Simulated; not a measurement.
A starting guess for Ti₄H₃NS₈:

```xyz
16
Lattice="6.8400 0.0000 0.0000 -3.4200 5.9236 0.0000 0.0000 0.0000 7.3983" Properties=species:S:1:pos:R:3 pbc="T T T"
S      1.7100     0.9873     0.0000
S      0.0000     3.9491     0.0000
S      5.1300     0.9873     0.0000
S      3.4200     3.9491     0.0000
Ti     0.0000     0.0000     1.3991
Ti    -1.7100     2.9618     1.3991
Ti     3.4200     0.0000     1.3991
Ti     1.7100     2.9618     1.3991
S      0.0000     1.9745     2.7983
S     -1.7100     4.9363     2.7983
S      3.4200     1.9745     2.7983
S      1.7100     4.9363     2.7983
N      0.0000     0.0000     4.8983
H      0.8141     0.4700     5.2783
H      6.0259     0.4700     5.2783
H      3.4200     4.9836     5.2783
```

Question: What pressure and largest force component does r²SCAN+D4 in a plane-wave PAW code find here?

Answer: 1.1 GPa and 0.34 eV/Å.

Question: Cell and atoms are relaxed under the start's symmetry. What changes?

Answer: The volume grows by 16.5 % and the energy changes by -24 meV/atom; space group P3m1. Structure at the end of this first relaxation, on a 6×6×5 k-mesh:
```xyz
16
Lattice="6.8312 0.0000 0.0000 -3.4156 5.9160 0.0000 0.0000 0.0000 8.6375" Properties=species:S:1:pos:R:3 pbc="T T T"
S      1.7094     0.9869     0.2287
S      0.0000     3.9440     0.2177
S      5.1218     0.9869     0.2287
S      3.4156     3.9422     0.2287
Ti     0.0000     0.0000     1.6323
Ti    -1.7018     2.9614     1.6387
Ti     3.4156    -0.0069     1.6387
Ti     1.7018     2.9614     1.6387
S      0.0000     1.9713     3.0300
S     -1.7084     4.9303     3.0300
S      3.4156     1.9720     3.0377
S      1.7084     4.9303     3.0300
N      0.0000     0.0000     5.7673
H      0.8113     0.4684     6.1536
H      6.0199     0.4684     6.1536
H      3.4156     4.9792     6.1536
```

The cell is a constructed one: 1T-TiS₂ with NH₃ molecules placed between its layers, one for every four TiS₂ units; neither database checked (COD, Materials Project) lists it. Whether it is the stable phase at ambient conditions was not checked. Symmetry was held in the r²SCAN+D4 relaxation; whether a distortion lowers the energy is not shown. No spin polarisation was allowed.

Potentials: the later of the program's two PAW sets.
